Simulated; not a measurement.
How far is this TiH2 from the hull?

Computed with DFT PBE, scalar-relativistic, plane waves, PAW. Settings: cutoff 420 eV, Γ-centred meshes spaced at most about 0.3 Å⁻¹, and about 0.25 Å⁻¹ or finer for metals (2π included), Gaussian smearing. No spin polarisation.

Energies over the elements count from the elements' standard structures at the same level (H₂ as a molecule), with no fitted energy shifts.

These are static total energies at zero pressure. With hydrogen, zero-point motion can shift formation energies by some tens of meV/atom.

The competitors are the elements and 7 reference phases of this chemical system (from databases or known types: Ti2H, Ti2H3, Ti4H3, Ti4H5, Ti4H7, TiH, TiH2), relaxed at the same level; other known phases may be missing.

The candidate was reached from: random cell.

```
CELL_PARAMETERS angstrom
1.53231 0.88468 2.95140
-1.53231 0.88468 2.95140
0.00000 -1.76936 2.95140
ATOMIC_POSITIONS crystal
Ti 0.00000 0.00000 0.00000
H 0.60996 0.60996 0.60996
H 0.39004 0.39004 0.39004
```

Problem. Where does it stand against these competitors?

Solution. Not the lowest form: another structure of the same formula lies lower. Its formation energy is -0.240 eV/atom. The lowest competing phase at this composition is this:

```csv
phase,space group,source,share of atoms,ΔE_f (eV/atom)
TiH2,I4/mmm (No. 139),Materials Project,1.0000,-0.494
```

The candidate lies 0.25 eV/atom above this phase. The candidate matches no cell in the subsets of the Crystallography Open Database and the Materials Project at hand. A phase this far over the hull is unlikely to be made.
